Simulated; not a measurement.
# In2Au: computed property card

In$_{2}$Au (fluorite or antifluorite type, Fm-3m), a = b = c = 6.6908 Å, α = β = γ = 90.00°; the cell used has 3 atoms.

Space group Fm-3m (No. 225), fluorite or antifluorite type; conventional cell a = b = c = 6.691 Å, α = β = γ = 90.00°.

Method: DFT-PBE with PAW potentials. The cell and atoms are relaxed at this level. Other levels are named where they apply.

Cell and energy:

```
Property                                                      Result
-----------------------------------------------------  -------------
Volume per atom                                             24.96 Å³
Density                                                   9.46 g/cm³
Formation energy from the elements (no fitted shifts)  -0.24 eV/atom
```

Electronic structure:

```
Quantity                                                                    Result
------------------------------------  --------------------------------------------
Electronic character                                             metallic (no gap)
Density of states at the Fermi level  0.35 states/eV per atom (mean over ±0.08 eV)
```

The workflow started from a Materials Project entry (that database holds measured and hypothetical structures alike); the Crystallography Open Database files this formula in space group No. 225, but the cells were not matched. Its standing as an ambient phase is unchecked. The PBE relaxation kept the symmetry of its start; its stability against distortions is not shown here. The references are the lowest solids computed at this level, not always the standard phases. Scalar-relativistic: spin–orbit coupling is off unless named, which matters more the heavier the elements.

Potentials: the earlier of the program's two PAW sets.
